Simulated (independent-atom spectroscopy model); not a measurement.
HgPt: neutron scattering length density

Material: HgPt, density 19.462 g/cm³ (from a cell in the Crystallography Open Database). Calculated from tabulated bound coherent scattering lengths (real part) and cross sections, with absorption scaled as 1/v; nuclear scattering only.

Wavelength 4.75 Å.

| Quantity | Value |
| --- | --- |
| Scattering length density | 6.57 × 10⁻⁶ Å⁻² |
| Absorption coefficient | 29.9 cm⁻¹ |
| Incoherent coefficient | 0.199 cm⁻¹ |
| N × coherent cross section (no crystal structure) | 0.942 cm⁻¹ |
| 1/e length, absorption and incoherent | 0.332 mm |
| X-ray scattering length density at Cu Kα (rₑNΣf₁, Henke) | 125 × 10⁻⁶ Å⁻² |
